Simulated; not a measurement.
SF6 on the (110) surface of W, space group Im-3m (No. 229) (top face towards +c; held atoms: 1, 2, 3, 4), one molecule per 28.7 Å². Starting structure (upright, lowest atom F over a top W site; the molecule's atoms stand last):

```yaml
crystal:
  lattice:
    - [5.51409, 0.00000, 0.00000]
    - [-1.83803, 5.19873, 0.00000]
    - [0.00000, 0.00000, 25.66223]
  atoms:
    - { symbol: W, position: [0.25000, 0.25000, 0.31174] }
    - { symbol: W, position: [0.25000, 0.75000, 0.31174] }
    - { symbol: W, position: [0.75000, 0.25000, 0.31174] }
    - { symbol: W, position: [0.75000, 0.75000, 0.31174] }
    - { symbol: W, position: [0.50000, 0.50000, 0.39668] }
    - { symbol: W, position: [0.50000, 0.00000, 0.39668] }
    - { symbol: W, position: [0.00000, 0.50000, 0.39668] }
    - { symbol: W, position: [0.00000, 0.00000, 0.39668] }
    - { symbol: W, position: [0.75000, 0.75000, 0.48164] }
    - { symbol: W, position: [0.75000, 0.25000, 0.48164] }
    - { symbol: W, position: [0.25000, 0.75000, 0.48164] }
    - { symbol: W, position: [0.25000, 0.25000, 0.48164] }
    - { symbol: S, position: [0.75000, 0.75000, 0.64843] }
    - { symbol: F, position: [0.75000, 0.75000, 0.70999] }
    - { symbol: F, position: [0.75000, 0.75000, 0.58686] }
    - { symbol: F, position: [0.46073, 0.74148, 0.64843] }
    - { symbol: F, position: [0.03927, 0.75852, 0.64843] }
    - { symbol: F, position: [0.65677, 0.44620, 0.64843] }
    - { symbol: F, position: [0.84323, 0.05380, 0.64843] }
```

The calculation used DFT PBE, scalar-relativistic, plane waves, PAW. Cutoff 420 eV; k points 4×4×1 on the computed 19-atom cell (Γ-centred); Gaussian smearing, width 0.10 eV; no spin polarisation. A dipole correction removes the field between periodic images along c.

E_ads is per molecule, from the clean relaxed slab and the free relaxed molecule; negative means bound; no zero-point or thermal terms, forces under 0.04 eV/Å, and the free molecule is spin-polarised where open-shell. Heights count from the highest slab atom.

**Question.** What does it relax to?

**Answer.** E_ads = -0.03 eV; the molecule stays whole. Final structure after 16 steps:

```xyz
19
Lattice="5.5141 0.0000 0.0000 -1.8380 5.1987 0.0000 0.0000 0.0000 25.6622" Properties=species:S:1:pos:R:3 pbc="T T T"
W     0.9190    1.2997    8.0000
W     0.0000    3.8990    8.0000
W     3.6761    1.2997    8.0000
W     2.7570    3.8990    8.0000
W     1.8377    2.5991   10.1796
W     2.7574   -0.0001   10.1795
W    -0.9194    2.5995   10.1795
W     0.0003    0.0002   10.1796
W     2.7570    3.8990   12.3590
W     3.6761    1.2997   12.3588
W     0.0000    3.8990   12.3585
W     0.9190    1.2997   12.3596
S     2.7570    3.8990   17.8628
F     2.7570    3.8990   19.4577
F     2.7570    3.8990   16.2650
F     1.4264    4.7817   17.8620
F     4.0877    3.0164   17.8620
F     1.8743    2.5682   17.8620
F     3.6398    5.2299   17.8620
```

Each end is the local minimum that its start leads to. This functional has no dispersion correction, so weak binding is underestimated.

Spin polarisation was left out, and a magnetic state may lie lower.

Wall-clock times, where recorded: PBE cell relaxation, 5 s on 2 threads; PBE single point (3 runs, 7 to 19 atoms), 5.4 to 32 s each on 4 threads; PBE relaxation (4 runs, 7 to 19 atoms), 28 s to 9.4 min each on 4 threads. They ran on various AMD EPYC, Arm Neoverse and Intel Xeon processors. Launch command of the longest: `dft run input.yaml --threads 4 --pin off --max-ram 10240MiB --backend cpu --events-out ev --progress --plain --runs-dir out`. Each time covers all that its run computed. The hosts were shared, so the times are rough. The program was a development build.
